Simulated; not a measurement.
AlFe$_{3}$Te$_{2}$:
```
CELL_PARAMETERS angstrom
      4.06901     0.00000     0.00000
     -2.03451     3.52387     0.00000
      0.00000     0.00000    36.00000
ATOMIC_POSITIONS crystal
  Fe 0.00000 0.00000 0.53336
  Fe 0.00000 0.00000 0.46664
  Fe 0.33333 0.66667 0.50000
  Al 0.66667 0.33333 0.50000
  Te 0.33333 0.66667 0.57002
  Te 0.33333 0.66667 0.42998
```
The run is spin-polarised; directions of the spins, atom by atom: ↑ ↑ ↑ 0 0 0.
Free-standing layer in the xy plane with vacuum along z and no interaction between images.

Relaxed with PBE.

Q: Tabulate the total density of states from plane-wave PAW PBE.

A: States/eV per cell of 6 atoms, means over 0.25 eV bins, energy of the bin centre from the Fermi level.

| E (eV) | total |
|---|---|
| -7.85 | 0.00 |
| -7.60 | 0.12 |
| -7.35 | 1.11 |
| -7.10 | 1.32 |
| -6.85 | 1.64 |
| -6.60 | 2.28 |
| -6.35 | 1.15 |
| -6.10 | 0.39 |
| -5.85 | 0.00 |
| -5.60 | 0.31 |
| -5.35 | 1.43 |
| -5.10 | 3.05 |
| -4.85 | 3.78 |
| -4.60 | 3.67 |
| -4.35 | 3.47 |
| -4.10 | 4.34 |
| -3.85 | 5.54 |
| -3.60 | 5.63 |
| -3.35 | 7.76 |
| -3.10 | 6.47 |
| -2.85 | 7.67 |
| -2.60 | 6.81 |
| -2.35 | 12.43 |
| -2.10 | 10.15 |
| -1.85 | 3.88 |
| -1.60 | 3.30 |
| -1.35 | 8.15 |
| -1.10 | 8.57 |
| -0.85 | 7.97 |
| -0.60 | 9.90 |
| -0.35 | 5.53 |
| -0.10 | 2.44 |
| 0.15 | 2.73 |
| 0.40 | 5.75 |
| 0.65 | 8.19 |
| 0.90 | 6.90 |
| 1.15 | 2.27 |
| 1.40 | 5.04 |
| 1.65 | 2.86 |
| 1.90 | 3.25 |
| 2.15 | 1.04 |
| 2.40 | 1.63 |
| 2.65 | 1.27 |
| 2.90 | 3.59 |
| 3.15 | 3.77 |
| 3.40 | 4.05 |
| 3.65 | 3.60 |
| 3.90 | 3.52 |
| 4.15 | 3.16 |

Space group P-6m2 (Fe3GeTe2-type). The layer was typed in or built on a layer type; whether it exists free-standing was not checked. The cell was relaxed with PBE under the symmetry of its start; whether a distortion lowers the energy is not shown. Magnetic state: ferromagnetic, chosen from 2 collinear starts compared on coarse meshes (ties went to the first, and starts can fall back to one state), not a proven ground state. No Hubbard U is applied. Spin–orbit coupling is left out wherever it is not named.

Potentials: the later of the program's two PAW sets.
